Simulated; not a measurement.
## Bi started on an In site in bixbyite In2O3, 80 atoms, charge +2

Level of theory: DFT, PBEsol, PAW, plane waves.

Command:

```sh
dft run in.yaml --threads 4 --pin off --max-ram 42750MiB --runs-dir r --events-out ev --progress --plain --backend cuda --devices 0, --max-vram 37GiB
```

The input less its lattice and atoms:

```yaml
crystal:
  symmetry: { detect: false }
kpoints:
  mp_grid: { grid: [1, 1, 1], shift: [0.25, 0.25, 0.25] }
hamiltonian:
  xc: pbesol
total_charge: 2
scf:
  occupations: { method: fermi_dirac, width: 0.01 }
relax:
  f_tol: 0.03
  max_steps: 80
  escape_saddle: false
  adjacent_minimum: "off"
output:
  forces: true
  eigenvalues: true
  populations: true
  charged_corrections: { epsilon: 9 }
```

Start:

```
In O Bi
1.0
    10.16144    0.00000    0.00000
     0.00000   10.16144    0.00000
     0.00000    0.00000   10.16144
In O Bi
31 48 1
Cartesian
  2.5525 2.5685 2.5545
  4.7296 10.1581 2.5502
  0.3630 0.0106 7.6156
  2.5586 4.7169 0.0106
  7.6471 0.3460 10.1483
  0.0059 2.5401 4.7188
  0.0028 7.5986 0.3463
  0.3185 5.0818 2.5452
  2.5412 0.3769 5.0886
  5.0725 2.5622 0.3533
  7.6380 5.4314 0.0157
  2.5549 9.8005 0.0272
  5.0631 2.5456 5.4309
  5.4505 10.1484 7.6609
  9.7855 10.1511 2.5134
  7.6347 2.5015 2.5446
  7.5922 4.7491 5.0899
  2.5209 5.4327 5.0800
  0.0160 7.6096 5.4167
  10.1264 2.5172 9.8080
  2.5306 7.6223 2.5529
  5.0706 7.6045 4.7168
  2.5595 2.5260 7.6446
  4.7335 5.0920 7.6042
  7.6081 7.6076 7.5975
  2.5492 7.6201 7.6198
  7.5893 7.6494 2.5612
  7.6385 2.5574 7.5935
  9.8014 5.0552 7.6066
  7.5805 9.8076 5.0710
  5.0779 7.6412 9.8398
  3.9418 1.5947 3.9124
  6.1939 3.5255 3.8878
  1.1559 1.5498 6.2834
  3.9093 3.9649 1.5885
  3.8702 6.2045 3.5079
  6.2850 1.1256 1.5555
  1.5585 3.8731 3.9446
  3.4930 3.8599 6.1583
  1.5898 6.2515 1.1073
  1.1303 3.5222 1.2355
  1.2111 1.0855 3.5304
  3.5328 1.1575 1.0831
  6.2060 6.6798 1.1817
  4.0149 8.5716 1.2068
  8.6184 8.9593 1.1139
  6.6236 3.8978 1.1278
  8.9718 1.0980 8.5884
  6.6581 1.1982 6.1953
  8.5839 1.1798 3.9734
  3.8847 1.1083 6.6293
  9.0493 3.5283 6.2803
  9.0412 1.5858 1.1716
  8.9451 3.9618 3.5182
  8.9616 6.1606 1.5642
  1.1247 8.6042 8.9843
  1.1902 6.2383 6.6675
  1.2003 3.9429 8.6223
  1.1024 6.6545 3.8662
  6.2838 9.0336 3.5109
  1.2086 9.0145 1.5846
  3.5309 8.9442 3.9318
  1.6120 8.9727 6.1828
  3.4924 6.2798 9.0219
  3.9780 3.4933 8.9401
  6.1825 1.5900 8.9365
  1.5771 1.1995 9.0409
  9.0560 6.6656 8.9622
  8.9987 9.0753 6.6424
  6.5928 8.9833 9.0144
  6.1749 8.5623 6.2732
  3.9207 6.6490 6.2379
  9.0615 8.5898 3.8969
  6.2799 6.2002 8.5881
  6.2714 4.0154 6.6345
  3.9013 9.0650 8.6269
  8.5623 6.2877 6.2473
  6.6523 6.2477 3.9804
  8.6163 3.8937 9.0364
  5.4224 5.0866 2.5312
```

Steps:

```
 step  energy less the first (eV)  largest force component (eV/Å)
start                       0.000                           1.711
    1                      -1.189                           0.472
    2                      -1.379                           0.113
    3                      -1.386                           0.021
```

End:

```
In O Bi
1.0
    10.16144    0.00000    0.00000
     0.00000   10.16144    0.00000
     0.00000    0.00000   10.16144
In O Bi
31 48 1
Cartesian
  2.5130 2.5054 2.5581
  4.7479 10.1611 2.5388
  0.3458 10.1602 7.6208
  2.5010 4.7635 10.1190
  7.6361 0.3432 10.1451
  0.0071 2.5268 4.7515
  0.0069 7.6330 0.3280
  0.3448 5.0794 2.5389
  2.5383 0.3364 5.0920
  5.0633 2.4846 0.3077
  7.6636 5.4388 10.1217
  2.5392 9.8240 10.1494
  5.0512 2.5193 5.4592
  5.4252 10.1607 7.6215
  9.8275 0.0002 2.5393
  7.6626 2.5012 2.5394
  7.6606 4.7207 5.1176
  2.5011 5.3977 5.1221
  0.0110 7.6277 5.4255
  0.0117 2.5340 9.8139
  2.5122 7.6555 2.5225
  5.0625 7.6759 4.7711
  2.5327 2.5299 7.6333
  4.7444 5.0792 7.6217
  7.6304 7.6328 7.6263
  2.5321 7.6295 7.6093
  7.6618 7.6596 2.5382
  7.6316 2.5261 7.6132
  9.8163 5.0793 7.6200
  7.6353 9.8190 5.0942
  5.0521 7.6405 9.7832
  3.9708 1.5647 3.8863
  6.1442 3.5358 3.8458
  1.1205 1.5646 6.2856
  3.9162 3.9926 1.5984
  3.9167 6.1670 3.4806
  6.2863 1.1423 1.5669
  1.5638 3.8767 3.9605
  3.5087 3.8780 6.2211
  1.5642 6.2840 1.1202
  1.1596 3.5172 1.1970
  1.1963 1.1017 3.5261
  3.5113 1.2123 1.1283
  6.1463 6.6228 1.2332
  3.9694 8.5948 1.1935
  8.5931 8.9659 1.1081
  6.6414 3.9212 1.1464
  8.9676 1.1162 8.5900
  6.6429 1.2046 6.1835
  8.5937 1.1950 3.9685
  3.8750 1.1094 6.6634
  9.0547 3.5066 6.2877
  9.0595 1.5714 1.1953
  8.9412 3.9602 3.5127
  8.9422 6.2010 1.5658
  1.1206 8.5943 8.9563
  1.1844 6.2001 6.6547
  1.1855 3.9591 8.5851
  1.1601 6.6428 3.8833
  6.2843 9.0164 3.5121
  1.1958 9.0594 1.5539
  3.5106 8.9483 3.9515
  1.5715 8.9588 6.1912
  3.5098 6.2819 9.0195
  3.9539 3.5258 8.9970
  6.2078 1.5665 8.9530
  1.5721 1.2009 9.0514
  9.0566 6.6536 8.9506
  8.9657 9.0433 6.6494
  6.6441 8.9546 9.0569
  6.2065 8.5937 6.2873
  3.9542 6.6349 6.2443
  9.0571 8.5900 3.8828
  6.2797 6.2006 8.6194
  6.2791 3.9594 6.6211
  3.8747 9.0507 8.5790
  8.5802 6.2910 6.1843
  6.6398 6.2379 3.9328
  8.5816 3.8685 9.0549
  5.4439 5.0793 2.5390
```

Self-consistency was reached.

Time: 7.6 s of wall time on one NVIDIA H100 with 4 processor threads, on a host shared with other runs; peak host memory 1.6 GiB.

Q: How much energy did the relaxation gain, and which atom moved most?

A: 1.39 eV in 3 steps, from a start with small random displacements; atom 44 (O) moved 0.10 Å, the median atom 0.04 Å (drift of the whole cell removed).

The one k point has no symmetry partners, which can distort the end along one axis.
